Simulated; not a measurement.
## Stress against strain in Hf

```xyz
1
Lattice="-1.8050 1.8050 1.8050 1.8050 -1.8050 1.8050 1.8050 1.8050 -1.8050" Properties=species:S:1:pos:R:3 pbc="T T T"
Hf    0.0000    0.0000    0.0000
```

The conventional cell has a = 3.610 Å, b = 3.610 Å, c = 3.610 Å, α = 90.00°, β = 90.00°, γ = 90.00°. Hf (atom 1) is surrounded by 8 Hf at 3.13 Å.

The cell comes from COD entry 1522789, which wasn't checked; take it as a given geometry.

Spin–orbit coupling is left out, though it moves levels of the heavy atoms by tenths of an eV or more.

Theory: DFT, PBEsol, all-electron LAPW, scalar-relativistic.

Settings: a Γ-centred 16×16×16 k mesh, Fermi–Dirac smearing of 0.08 eV, basis error target 1 meV/atom, no spin polarisation.

The strain is applied along the Cartesian axes of the cell as listed (the other components stay zero). Fractional coordinates are held (clamped ions).

σ is the change of stress from the unstrained cell, whose pressure is -8.89 GPa (positive in compression); in σ tension is positive, so slopes are stress–strain coefficients at that pressure. In a metal the k mesh adds noise.

Only quantities that a quadratic follows smoothly over the whole series are listed; rougher ones are left out.

| εxx = εyy | σzz (GPa) | σxx (GPa) |
| --- | --- | --- |
| -0.0200 | -3.77 | -3.01 |
| -0.0100 | -1.82 | -1.43 |
| 0.0000 | 0.00 | 0.00 |
| 0.0200 | 3.41 | 2.38 |

(1) Fit the series and read off the stiffness at zero strain.

(2) One run, at εxx = εyy = 0.0100, is withheld. Predict its row.

## Answers

(1) Least-squares fits y = p0 + p1 x + p2 x² to the rows give σzz (GPa): p1 = 179, p2 = -470; σxx (GPa): p1 = 135, p2 = -780. So 2 C12 = 179 GPa and C11 + C12 = 135 GPa.

(2) The fits give 1.76, 1.27; the run gave 1.74, 1.26.

Timing: 5 timed runs behind this took 18 to 22 s of wall time each (median 18 s), on one thread of Arm Neoverse V2 or Intel Xeon 6975P-C (Granite Rapids). Launch command: `dft run input.yaml --threads 1 --pin off --max-ram 3072MiB --backend cpu --events-out ev --progress --plain --runs-dir out`. The hosts were shared, so the times are rough. The program was a development build.
